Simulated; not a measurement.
AlPd (rock salt, Fm-3m) at seven volumes, plane-wave PAW PBEsol, scaled uniformly. One row is withheld.

```tsv
V (Å³/atom)	P (GPa)
14.805	14.36
15.293	8.75
15.782	4.01
16.270	0.00
16.758	?
17.246	-6.25
17.734	-8.66
```

Problem. Fit the shown pressures and predict the withheld one.

Solution. P = (3/2)B₀(x^(7/2) − x^(5/2))[1 + (3/4)(B′ − 4)(x − 1)] with x = (V₀/V)^(2/3). Least squares on the six rows gives V₀ = 16.270 Å³/atom, B₀ = 122 GPa, B′ = 4.58. At V = 16.758, x = 0.9805 and P = -3.37 GPa. The run itself gave -3.39 GPa.

The start of the workflow was typed in or built on a structure type; neither database checked (COD, Materials Project) lists it. Its standing as an ambient phase is unchecked. The cell was relaxed with PBEsol under the symmetry of its start. At this level the phase is mechanically unstable. The run is not spin-polarised.

Potentials: the earlier of the program's two PAW sets. The files were generated under PBE; for other functionals the program regenerates the frozen cores, and for LDA and PBEsol the local potential too.
